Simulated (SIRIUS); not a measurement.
Consider a self-consistent single point of TaN (P-6m2, 4 atoms in the cell; from Materials Project mp-1459, changed as shown).

```xyz
4
Lattice="2.9840 0.0000 0.0000 0.0000 5.1685 0.0000 0.0000 0.0000 2.9335" Properties=species:S:1:pos:R:3 pbc="T T T"
Ta     0.0000     0.0000     1.4668
Ta     1.4920     2.5843     1.4668
N      1.4920     0.8614     0.0000
N      0.0000     3.4457     0.0000
```

Computed with PBEsol, GBRV PBEsol ultrasoft pseudopotentials (plane waves; SIRIUS).

SIRIUS settings:

| key | value |
|---|---|
| parameters.ngridk | 12 8 12 |
| parameters.xc_functionals | [XC_GGA_X_PBE_SOL, XC_GGA_C_PBE_SOL] |
| parameters.gk_cutoff | 6.325 1/bohr |
| parameters.pw_cutoff | 14.143 1/bohr |
| parameters.smearing | fermi_dirac |
| parameters.smearing_width | 0.00499791 Ha |
| potentials | GBRV PBEsol ultrasoft pseudopotentials |
| parameters.electronic_structure_method | pseudopotential |
| parameters.num_bands | 22 |
| parameters.num_mag_dims | 0 |
| parameters.num_dft_iter | 100 |
| parameters.energy_tol | 1e-07 Ha |
| parameters.density_tol | 1e-06 |
| mixer.type | anderson |
| mixer.beta | 0.7 |
| mixer.use_hartree | false |

Results:

| Item | Result |
|---|---|
| Number of valence electrons | 36 |
| Number of bands | 22 |
| Number of k-points after the program's reduction | 245 |
| Number of plane waves (most at a k-point) | 1340 |
| Number of SCF iterations | 27 |
| FFT grid | 30 × 48 × 27 |
| Free energy E − TS | -4409.1608 eV |
| Fermi level (on the code's own zero) | 19.02 eV |
| Pressure | -21.20 GPa |

Stress (GPa, positive for compression):
```
-20.20    0.00    0.00
  0.00  -20.18    0.00
  0.00    0.00  -23.22
```

For comparison: a first run was changed to give this one (lattice scaled by 1.02), and from it to this one the free energy goes up by 43.6 meV/atom and the pressure goes from -2.47 to -21.20 GPa.

The structure comes from a collection of computed structures, made at another level of theory; the collection holds predicted forms beside known ones. Its lattice was then scaled. At this pressure the cell is far from its equilibrium volume at this level.

Cost on one core: around 2.0 core-minutes (rough).
